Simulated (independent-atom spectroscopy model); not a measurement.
Simulated for a thin foil from relativistic binary-encounter-Bethe cross sections with tabulated yields, Coster-Kronig feeding and branching; no absorption or detector response. Only a fixed set of main lines is modelled (Kα, Kβ; from Sc Lℓ, Lη, Lα, Lβ1-4,6,15, Lγ1-3; from Gd Mα and Mβ, which are rough), and Siegbahn partners within 80 eV are merged at their weighted mean. Lines under 0.5 % are left out. Conditions: 120 keV beam, spectrum up to 10 keV.

Question: Every element of the compound shows at least one peak. Which elements are present, and in what ratio?

| energy (keV) | relative intensity |
| --- | --- |
| 1.792 | 3.9 |
| 1.876 | 1.4 |
| 2.042 | 100.0 |
| 2.124 | 41.3 |
| 2.171 | 0.63 |
| 2.196 | 6.6 |
| 2.219 | 1.2 |
| 2.304 | 0.51 |
| 2.503 | 0.95 |
| 3.188 | 2.2 |
| 3.437 | 0.73 |
| 3.604 | 58.9 |
| 3.844 | 25.7 |
| 3.915 | 9.8 |
| 4.101 | 7.4 |
| 4.349 | 3.3 |
| 4.600 | 2.0 |

In this model the signal per atom, relative to the largest, is 1.00 for the peak at 2.042, 0.982 for the peak at 3.604.

Answer: Zr₅Sb₃. Assignments: 1.792 Zr Lℓ, 1.876 Zr Lη, 2.042 Zr Lα1,2, 2.124 Zr Lβ1, 2.171 Zr Lβ6, 2.196 Zr Lβ3,4, 2.219 Zr Lβ2,15, 2.304 Zr Lγ1, 2.503 Zr Lγ2,3, 3.188 Sb Lℓ, 3.437 Sb Lη, 3.604 Sb Lα1,2, 3.844 Sb Lβ1, 3.915 Sb Lβ3,4, 4.101 Sb Lβ2,15, 4.349 Sb Lγ1, 4.600 Sb Lγ2,3. Intensity over signal per atom gives Zr 100.0/1.00 ≈ 100, Sb 58.9/0.982 ≈ 60, in the ratio 5 : 3.
